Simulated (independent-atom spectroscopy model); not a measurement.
# Ion backscattering of TeSe₂

Material: TeSe₂, density 5.076 g/cm³ (from a DFT-relaxed cell). Simulated ion backscattering from a thin film (Rutherford cross sections with L'Ecuyer screening, mean atomic weights, no energy loss or resonances); ideal resolution, and atoms about as light as the ion give no peak.

Conditions: 2.3 MeV ⁴He ions, scattering angle 160°.

```
energy (keV)  assignment  relative intensity  kinematic factor  cross section (b/sr)
        1889          Se                85.6            0.8214                  1.19
        2036          Te               100.0            0.8854                  2.79
```

Question: How do the shares of the listed intensity compare with the atomic fractions?

Answer: Te: 53.9 % of the intensity, 33.3 % of the atoms; Se: 46.1 % of the intensity, 66.7 % of the atoms. The Rutherford cross section grows roughly as Z².
